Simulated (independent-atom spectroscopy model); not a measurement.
X-ray reflectivity of Hf / Si

Calculated: specular X-ray reflectivity by Parratt recursion with Névot-Croce roughness and Henke factors; no beam divergence or background; θ is the grazing angle of incidence, not 2θ. Photon energy 8047.8 eV; layers from the top.

| layer | density (g/cm³) | thickness (nm) | roughness of its top (nm) |
| --- | --- | --- | --- |
| Hf | 11.49 | 10 | 0.14 |
| Si | 2.33 | substrate | 0.92 |

(θ (°), log₁₀ R): (0.100, -0.02), (0.150, -0.03), (0.200, -0.04), (0.250, -0.06), (0.300, -0.09), (0.350, -0.15), (0.400, -0.24), (0.450, -0.42), (0.500, -0.76), (0.550, -1.33), (0.600, -2.10), (0.650, -2.03), (0.700, -1.79), (0.750, -1.77), (0.800, -1.89), (0.850, -2.12), (0.900, -2.46), (0.950, -2.82), (1.000, -2.93), (1.050, -2.81), (1.100, -2.73), (1.150, -2.73), (1.200, -2.81), (1.250, -2.96), (1.300, -3.15), (1.350, -3.32), (1.400, -3.41), (1.450, -3.41), (1.500, -3.39), (1.550, -3.41), (1.600, -3.45), (1.650, -3.53), (1.700, -3.63), (1.750, -3.72), (1.800, -3.79), (1.850, -3.83), (1.900, -3.86), (1.950, -3.89), (2.000, -3.93), (2.050, -3.98), (2.100, -4.03), (2.150, -4.09), (2.200, -4.14), (2.250, -4.19), (2.300, -4.23), (2.350, -4.26), (2.400, -4.30), (2.450, -4.34), (2.500, -4.38), (2.550, -4.42), (2.600, -4.46), (2.650, -4.50), (2.700, -4.54), (2.750, -4.57), (2.800, -4.61), (2.850, -4.65), (2.900, -4.68), (2.950, -4.72), (3.000, -4.75), (3.050, -4.79)

The reflectivity stays below one half from 0.45° on. Away from its ends the grid shows 2 minima deeper than 0.02 in log₁₀ R, and log₁₀ R is -4.8 at 3.05°.
